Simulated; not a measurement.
Relaxed-ion elastic tensor of ScF3 (ReO3 type, space group No. 221) in GPa (Voigt order), DFT-PBEsol with PAW potentials; density 2.60 g/cm³, 16.26 Å³ per atom.

```
 253  18.3  18.3   0.0   0.0   0.0
18.3   253  18.3   0.0   0.0   0.0
18.3  18.3   253   0.0   0.0   0.0
 0.0   0.0   0.0  18.4   0.0   0.0
 0.0   0.0   0.0   0.0  18.4   0.0
 0.0   0.0   0.0   0.0   0.0  18.4
```

Task: Is the crystal mechanically stable?

Result: Yes: the smallest eigenvalue of C is 18.4 GPa.

Task: Work out the Voigt, Reuss and Hill averages.

Result: K_V = 96.5, K_R = 96.5, K_H = 96.5; G_V = 57.9, G_R = 27.8, G_H = 42.8 GPa.

Task: Give Young's modulus, Poisson's ratio, Pugh's ratio and the universal anisotropy index.

Result: E = 9KG/(3K + G) = 112 GPa; ν = 0.31; K/G = 2.25 (ductile by the Pugh limit of 1.75); A_U = 5G_V/G_R + K_V/K_R − 6 = 5.43.

Task: Estimate the sound speeds and the Debye temperature.

Result: v_l = √((K + 4G/3)/ρ) = 7680 m/s, v_t = √(G/ρ) = 4060 m/s, mean 4540 m/s; Θ = (h/k)(3n/4πV)^(1/3) v_m = 533 K.

Task: Give the Zener ratio and Young's modulus along [100], [110] and [111].

Result: A = 2C44/(C11 − C12) = 0.16; 1/E = S11 − 2(S11 − S12 − S44/2)Γ with Γ = 0, 1/4, 1/3 gives 250, 64.7, 51.9 GPa.

Space group Pm-3m (ReO3 type). The first step of the workflow began from a Materials Project structure, measured or hypothetical; the Crystallography Open Database files this formula in space group No. 221, but the cells were not matched. Whether it is the stable phase at ambient conditions was not checked. The PBEsol relaxation kept the symmetry of its start; whether a distortion lowers the energy is not shown. The run is not spin-polarised.

Potentials: the earlier of the program's two PAW sets. The files were generated under PBE; for other functionals the program regenerates the frozen cores, and for LDA and PBEsol the local potential too.
